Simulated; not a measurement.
SiC with Sb replacing Si: gradients before and after relaxing the atoms

Start: a supercell of SiC (wurtzite type, P6_3mc) built from an entry of the Crystallography Open Database (COD), with all atoms left at the host's positions.

```xyz
48
Lattice="6.1520 0.0000 0.0000 -4.6140 7.9917 0.0000 0.0000 0.0000 10.0960" Properties=species:S:1:pos:R:3 pbc="T T T"
Sb    0.0000    1.7759    0.0000
Si    0.0000    1.7759    5.0480
Si   -1.5380    4.4398    0.0000
Si   -1.5380    4.4398    5.0480
Si   -3.0760    7.1037    0.0000
Si   -3.0760    7.1037    5.0480
Si    3.0760    1.7759    0.0000
Si    3.0760    1.7759    5.0480
Si    1.5380    4.4398    0.0000
Si    1.5380    4.4398    5.0480
Si    0.0000    7.1037    0.0000
Si    0.0000    7.1037    5.0480
Si    1.5380    0.8880    2.5240
Si    1.5380    0.8880    7.5720
Si    0.0000    3.5519    2.5240
Si    0.0000    3.5519    7.5720
Si   -1.5380    6.2158    2.5240
Si   -1.5380    6.2158    7.5720
Si    4.6140    0.8880    2.5240
Si    4.6140    0.8880    7.5720
Si    3.0760    3.5519    2.5240
Si    3.0760    3.5519    7.5720
Si    1.5380    6.2158    2.5240
Si    1.5380    6.2158    7.5720
C     0.0000    1.7759    1.9435
C     0.0000    1.7759    6.9915
C    -1.5380    4.4398    1.9435
C    -1.5380    4.4398    6.9915
C    -3.0760    7.1037    1.9435
C    -3.0760    7.1037    6.9915
C     3.0760    1.7759    1.9435
C     3.0760    1.7759    6.9915
C     1.5380    4.4398    1.9435
C     1.5380    4.4398    6.9915
C     0.0000    7.1037    1.9435
C     0.0000    7.1037    6.9915
C     1.5380    0.8880    4.4675
C     1.5380    0.8880    9.5155
C     0.0000    3.5519    4.4675
C     0.0000    3.5519    9.5155
C    -1.5380    6.2158    4.4675
C    -1.5380    6.2158    9.5155
C     4.6140    0.8880    4.4675
C     4.6140    0.8880    9.5155
C     3.0760    3.5519    4.4675
C     3.0760    3.5519    9.5155
C     1.5380    6.2158    4.4675
C     1.5380    6.2158    9.5155
```

Atoms are numbered from 1 in the order listed; like atoms form one site, named after its first atom.

The numbers come from a DFT calculation (PBE, plane waves and PAW, scalar-relativistic, 420 eV cutoff, Γ-centred 4×3×2 k-points, Fermi–Dirac smearing 0.01 eV, cell charge +1).

The largest force at the start is 6.0 eV/Å. Relaxing the ions at fixed cell moves them by 0.182 Å at most (atom 40, C) and 0.061 Å rms.

```
site  atom  moved (Å)                   first shell before                    first shell after  V_zz before (10²¹ V/m²)  η before
  Sb     1      0.034                   4 C at 1.87–1.94 Å                   4 C at 2.04–2.07 Å                     8.54      0.06
 Si4     4      0.023                   4 C at 1.87–1.94 Å                   4 C at 1.88–1.89 Å                     1.83      0.05
 Si7     7      0.030                   4 C at 1.87–1.94 Å                   4 C at 1.85–1.89 Å                     1.21      0.59
 Si8     8      0.026                   4 C at 1.87–1.94 Å                        4 C at 1.88 Å                     1.91      0.04
Si12    12      0.027                   4 C at 1.87–1.94 Å                   4 C at 1.88–1.89 Å                     1.81      0.08
Si13    13      0.085                   4 C at 1.87–1.94 Å                   4 C at 1.87–1.89 Å                     1.11      0.72
Si14    14      0.043                   4 C at 1.87–1.94 Å                   4 C at 1.87–1.89 Å                     2.69      0.08
Si15    15      0.086                   4 C at 1.87–1.94 Å                   4 C at 1.87–1.88 Å                     1.18      0.79
Si16    16      0.047                   4 C at 1.87–1.94 Å                   4 C at 1.87–1.89 Å                     2.66      0.11
Si17    17      0.026                   4 C at 1.87–1.94 Å                        4 C at 1.89 Å                     1.34      0.04
Si19    19      0.085                   4 C at 1.87–1.94 Å                   4 C at 1.87–1.89 Å                     1.12      0.73
Si21    21      0.027                   4 C at 1.87–1.94 Å                   4 C at 1.88–1.89 Å                     1.38      0.16
Si23    23      0.026                   4 C at 1.87–1.94 Å                        4 C at 1.89 Å                     1.38      0.07
 C25    25      0.156       3 Si at 1.87 Å, 1 Sb at 1.94 Å       3 Si at 1.88 Å, 1 Sb at 2.07 Å                     0.98      0.08
 C40    40      0.182  1 Sb at 1.87 Å, 3 Si at 1.87–1.94 Å  3 Si at 1.87–1.89 Å, 1 Sb at 2.05 Å                     0.82      0.14
 C44    44      0.168  3 Si at 1.87–1.94 Å, 1 Sb at 1.87 Å  3 Si at 1.86–1.89 Å, 1 Sb at 2.05 Å                     0.84      0.21
```

Q: What are V_zz and η after the relaxation?

A: 

| site | atom | V_zz after | η after | change of V_zz |
| --- | --- | --- | --- | --- |
| Sb | 1 | 1.61 | 0.16 | -6.93 |
| Si4 | 4 | 0.28 | 0.32 | -1.55 |
| Si7 | 7 | -0.84 | 0.31 | – |
| Si8 | 8 | -0.23 | 0.84 | – |
| Si12 | 12 | 0.31 | 0.70 | -1.50 |
| Si13 | 13 | -0.91 | 0.65 | -2.02 |
| Si14 | 14 | 1.54 | 0.53 | -1.15 |
| Si15 | 15 | 0.87 | 0.99 | – |
| Si16 | 16 | 1.48 | 0.72 | -1.18 |
| Si17 | 17 | -0.17 | 0.29 | -1.51 |
| Si19 | 19 | -0.90 | 0.68 | -2.02 |
| Si21 | 21 | 0.22 | 0.53 | – |
| Si23 | 23 | 0.14 | 0.94 | – |
| C25 | 25 | 2.17 | 0.01 | +1.19 |
| C40 | 40 | 1.99 | 0.08 | +1.17 |
| C44 | 44 | 1.92 | 0.12 | +1.08 |

The largest change of V_zz along a kept axis is on Sb, from 8.54 to 1.61. In per cent, |V_zz| changes by -81 on Sb, -85 to -43 on Si, +121 to +144 on C (all sites that start above 0.5, bar those whose gradient vanishes or changes sign or whose main axis turns by over 40°). Where |V_zz| stays above 0.1 and the axes keep their order, η moves most on Si12, from 0.08 to 0.70. On Si19, Si13, C37, C43, C39, C26, C36, C30 and 2 more sites (not all in the table) V_xx and V_yy change places (or their axes turn by over 50°), so the two values of η hide a larger change. V_zz changes sign on Si17 (same axis), Si19 (axis turned by 35°), Si13 (axis turned by 34°). On Si8, Si23, Si21, Si7, Si15, Si11, Si5, Si3 and 6 more sites (not all in the table) the largest principal value lies along another axis in the second run, so the two V_zz can't be compared directly. The table leaves out 32 of the 48 sites, with |V_zz| up to 2.69; their tensors move by 1.58 at most along any direction. The statements above cover all sites. The host's own positions weren't relaxed first, so part of the change far from the defect can be the host's relaxation.

The defect repeats with the cell of 48 atoms, so it feels its images: sites between two images don't show the values beside a lone defect, and zeros or small values of η there can come from the images' arrangement. C and Si carry a gradient in the pure host already, so the values there aren't the defect's effect alone. A uniform background compensates the cell's charge. Without spin–orbit coupling (the program notes it for Sb) the gradients can shift by some per cent, and by up to a factor of two, as the program warns. With these PAW files V_zz is typically within 2 to 3 % of all-electron values, but misses above 10 % occur on Sb.
Before: Forces reach 0.8 eV/Å even beyond 5.5 Å from the defect, so the host's positions may themselves be off equilibrium. The cell keeps the host's lattice, where the PBE pressure is 11 GPa (in a charged cell this depends on the convention for the mean potential). The neighbours have not yet relaxed around the defect (largest force 6.0 eV/Å), so the values at and beside it are those of a strained start, not of the defect in a real crystal.
After: The cell keeps the host's lattice, where the PBE pressure is 9 GPa (in a charged cell this depends on the convention for the mean potential).

Cost: of two timed runs behind this (inputs of 48 atoms), the shorter took 3.3 min of wall time and the longer 13 min, on one thread of Arm Neoverse V1. Launch command: `dft run input.yaml --threads 1 --pin off --max-ram 3072MiB --backend cpu --events-out ev --progress --plain --runs-dir out`. The machines were shared with other jobs. The program was a development build.
